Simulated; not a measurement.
# Property card for Sb₂Os

Sb₂Os:
```
CELL_PARAMETERS angstrom
      6.01445     0.00000     0.00000
      0.00000     6.76398     0.00000
      0.00000     0.00000     3.25412
ATOMIC_POSITIONS crystal
  Sb 0.31839 0.85792 0.50000
  Sb 0.68161 0.14208 0.50000
  Sb 0.81839 0.64208 0.00000
  Sb 0.18161 0.35792 0.00000
  Os 0.50000 0.50000 0.50000
  Os 0.00000 0.00000 0.00000
```

Space group Pnnm (No. 58); conventional cell a = 6.014 Å, b = 6.764 Å, c = 3.254 Å, α = β = γ = 90.00°.

Method: DFT-PBE with PAW potentials. Structure relaxed to zero pressure with the same functional. Other levels are named where they apply.

### Cell and energy

```json
{
  "volume_per_atom": "22.06 Å³",
  "density": "10.88 g/cm³",
  "Formation energy from the elements (no fitted shifts)": "0.010 eV/atom"
}
```

### Electronic structure

```json
{
  "band_gap": "0.35 eV (indirect)",
  "valence_band_maximum": "at R (k = 0.500, 0.500, 0.500)",
  "conduction_band_minimum": "on the Γ–Z line, 51 % of the way from Γ (k = 0.000, 0.000, 0.255) (2 equivalent valleys)",
  "smallest_direct_gap_on_the_standard_path": "0.89 eV"
}
```

The first step of the workflow began from a Materials Project structure, measured or hypothetical; the Crystallography Open Database files this formula in space group No. 58, but the cells were not matched. Its standing as an ambient phase is unchecked. Symmetry was held in the PBE relaxation; whether a distortion lowers the energy is not shown. The run is not spin-polarised. The references are the lowest solids computed at this level, not always the standard phases. Scalar-relativistic: spin–orbit coupling is off unless named, which matters more the heavier the elements.

Potentials: the later of the program's two PAW sets.
